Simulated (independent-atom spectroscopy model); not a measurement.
# PrSi₂Ni₂: calculated X-ray and electron spectroscopy data

Density 6.643 g/cm³ (from a cell in the Crystallography Open Database); formula mass 314 g/mol; mass fractions Pr 44.8 %, Si 17.9 %, Ni 37.3 %.

**X-ray fluorescence.** Calculated with the Sherman equation for a thick sample under monochromatic light: primary fluorescence only, ideal detector. Only a fixed set of main lines is modelled (Kα, Kβ; from Sc Lℓ, Lη, Lα, Lβ1-4,6,15, Lγ1-3; from Gd Mα and Mβ, which are rough), and Siegbahn partners within 80 eV are merged at their weighted mean. Lines under 1 keV or 0.3 % are left out.

Conditions: 15 keV photons, incidence 90°, take-off 30° from the surface.

| energy (keV) | assignment | relative intensity | depth (μm) |
| --- | --- | --- | --- |
| 4.453 | Pr Lℓ | 0.51 | 2.1 |
| 5.031 | Pr Lα1,2 | 17.1 | 2.8 |
| 5.489 | Pr Lβ1 | 12.2 | 3.4 |
| 5.497 | Pr Lβ4 | 2.2 | 3.4 |
| 5.593 | Pr Lβ3 | 3.5 | 3.6 |
| 5.851 | Pr Lβ2,15 | 4.0 | 3.9 |
| 6.327 | Pr Lγ1 | 1.5 | 2.6 |
| 6.610 | Pr Lγ2,3 | 0.88 | 2.3 |
| 7.472 | Ni Kα1,2 | 100.0 | 2.7 |
| 8.265 | Ni Kβ1,3 | 17.0 | 3.4 |

The depth is the 1/e sampling depth of each line in this geometry.

**Photoelectron survey.** Simulated without chemical shifts from Dirac-Slater cross sections, dipole angular factors and TPP-2M paths; analyser transmission is flat. The TPP-2M gap parameter is set to 0, which shortens the paths if the solid is an insulator. At this photon energy non-dipole terms are ignored and TPP-2M is extrapolated. Listed are full shells bound by more than 14 eV, with kinetic energy above 150 eV and area above 1 % of the strongest (a doublet is listed only if both partners pass the cuts on binding and kinetic energy, and then whole if its stronger partner passes 1 %); Auger lines and the 2s levels of N, O and F are left out, and shallow levels are bands in real solids.

Conditions: photon energy 2984.3 eV, 45° between source and analyser.

Peaks as binding energy (eV) (assignment, relative intensity): 22.3 (Pr 5p, 5.1), 37.4 (Pr 5s, 1.8), 66.2 (Ni 3p3/2, 13.3), 68.0 (Ni 3p1/2, 7.0), 99.2 (Si 2p3/2, 3.3), 99.8 (Si 2p1/2, 1.7), 110.8 (Ni 3s, 11.5), 115.1 (Pr 4d, 35.3), 149.7 (Si 2s, 9.3), 217.6 (Pr 4p3/2, 22.1), 236.3 (Pr 4p1/2, 11.6), 304.5 (Pr 4s, 9.5), 852.7 (Ni 2p3/2, 89.3), 870.0 (Ni 2p1/2, 46.9), 928.8 (Pr 3d5/2, 100.0), 948.3 (Pr 3d3/2, 69.9), 1008.6 (Ni 2s, 56.3), 1242.0 (Pr 3p3/2, 73.2), 1337.0 (Pr 3p1/2, 35.9), 1511.0 (Pr 3s, 23.0), 1839.0 (Si 1s, 79.9).

**X-ray optical constants.** Computed refractive index n = 1 − δ + iβ (Henke tables, independent atoms, no near-edge structure). The attenuation length counts photoabsorption alone, and no critical angle is given where β exceeds 0.3 δ.

| hν (eV) | δ | β | attenuation length (μm) | critical angle (°) |
| --- | --- | --- | --- | --- |
| 91.84 | 2.242e-02 | 2.445e-02 | 0.0439 | – |
| 373 | 5.564e-03 | 2.027e-03 | 0.130 | – |
| 676.8 | 1.682e-03 | 3.485e-04 | 0.418 | 3.32 |
| 1750 | 3.632e-04 | 1.061e-04 | 0.531 | 1.54 |
| 5414.7 | 4.002e-05 | 2.339e-06 | 7.79 | 0.513 |
| 6930.3 | 2.439e-05 | 2.807e-06 | 5.07 | 0.400 |
| 22162.9 | 2.559e-06 | 6.144e-08 | 72.5 | 0.130 |

The total electron density is 1.82 per Å³.
